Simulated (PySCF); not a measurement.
A molecule has these computed properties:

| Quantity | Result |
|---|---|
| mean static polarisability (ωB97X/def2-TZVPD, PySCF; gas phase, geometry PBE-D3(BJ)/def2-TZVP) | 52.6 bohr³ |
| orbital gap (M06-2X/def2-TZVPD, PySCF; gas phase, geometry PBE-D3(BJ)/def2-TZVP) | 7.89 eV |
| mean static polarisability (M06-2X/def2-TZVPD, PySCF; gas phase, geometry PBE-D3(BJ)/def2-TZVP) | 52.4 bohr³ |
| dipole moment (ωB97X/def2-TZVPD, PySCF; gas phase, geometry PBE-D3(BJ)/def2-TZVP) | 3.10 D |
| orbital gap (ωB97X/def2-TZVPD, PySCF; gas phase, geometry PBE-D3(BJ)/def2-TZVP) | 10.33 eV |
| highest occupied level (ωB97X/def2-TZVPD, PySCF; gas phase, geometry PBE-D3(BJ)/def2-TZVP) | -10.62 eV |
| highest occupied level (M06-2X/def2-TZVPD, PySCF; gas phase, geometry PBE-D3(BJ)/def2-TZVP) | -9.46 eV |
| dipole moment (M06-2X/def2-TZVPD, PySCF; gas phase, geometry PBE-D3(BJ)/def2-TZVP) | 3.13 D |

To which candidate do these values belong?
(A) C2H6In+ (SMILES [CH3][In+][CH3])
(B) Br2In+ (SMILES [Br][In+][Br])
(C) H3ClSn (SMILES [Cl][SnH3])
(D) H2ClIn (SMILES [Cl][InH2])

D, H2ClIn (SMILES [Cl][InH2]). The others differ: C2H6In+ (SMILES [CH3][In+][CH3]) has highest occupied level -14.36 eV (M06-2X/def2-TZVPD, PySCF; gas phase, geometry PBE0-D3(BJ)/def2-SVP) and highest occupied level -15.49 eV (ωB97X/def2-TZVPD, PySCF; gas phase, geometry B3LYP-D3(BJ)/def2-SVP); Br2In+ (SMILES [Br][In+][Br]) has highest occupied level -16.43 eV (ωB97X/def2-TZVPD, PySCF; gas phase, geometry B3LYP-D3(BJ)/def2-SVP) and mean static polarisability 71.8 bohr³ (ωB97X/def2-TZVPD, PySCF; gas phase, geometry B3LYP-D3(BJ)/def2-SVP); H3ClSn (SMILES [Cl][SnH3]) has dipole moment 2.68 D (ωB97X/def2-TZVPD, PySCF; gas phase, geometry B3LYP-D3(BJ)/def2-TZVP) and orbital gap 11.85 eV (ωB97X/def2-TZVPD, PySCF; gas phase, geometry B3LYP-D3(BJ)/def2-TZVP).
